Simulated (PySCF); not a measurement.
CH4I2Si (SMILES C[SiH](I)I): properties at several levels of theory

**Molecular properties.** Dipole moment: 2.06 D (HF/def2-TZVP, PySCF) [1]. Dipole moment: 1.79 D (PBE/def2-TZVP, PySCF) [1]. Highest occupied level: -9.97 eV (HF/def2-TZVP, PySCF) [1]. Highest occupied level: -6.44 eV (PBE/def2-TZVP, PySCF) [1]. Mean static polarisability: 96.7 bohr³ (HF/def2-TZVP, PySCF) [1]. Mean static polarisability: 106 bohr³ (PBE/def2-TZVP, PySCF) [1]. Orbital gap: 11.92 eV (HF/def2-TZVP, PySCF) [1]. Orbital gap: 4.35 eV (PBE/def2-TZVP, PySCF) [1].

[1] gas phase, geometry B3LYP-D3(BJ)/def2-SVP.

Each value carries the errors of the level beside it; levels differ from row to row.
